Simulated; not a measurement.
MgF$_{2}$:
```
MgF2
1.0
    4.63953     0.00000     0.00000
    0.00000     4.63953     0.00000
    0.00000     0.00000     3.06349
Mg F
2 4
Direct
  0.50000   0.50000   0.50000
  0.00000   0.00000   0.00000
  0.69657   0.69657   0.00000
  0.30343   0.30343   0.00000
  0.80343   0.19657   0.50000
  0.19657   0.80343   0.50000
```

x, y and z are the axes in which the lattice vectors are written.

Problem. Give the high-frequency dielectric tensor and the Born effective charge tensors of the independent atoms from DFPT, DFT-PBEsol with PAW potentials.

Solution. 
ε∞:
```
2.03  0.00  0.00
0.00  2.03  0.00
0.00  0.00  2.06
```
Z* of atom 1 (Mg), rows: field, columns: displacement, in e:
```
 1.98  -0.05   0.00
-0.05   1.98   0.00
 0.00   0.00   2.07
```
Z* of atom 3 (F), rows: field, columns: displacement, in e:
```
-0.99  -0.21   0.00
-0.21  -0.99   0.00
 0.00   0.00  -1.04
```

Space group P4_2/mnm (rutile). The PBEsol relaxation kept the symmetry of its start.

Potentials: the earlier of the program's two PAW sets. The files were generated under PBE; for other functionals the program regenerates the frozen cores, and for LDA and PBEsol the local potential too.
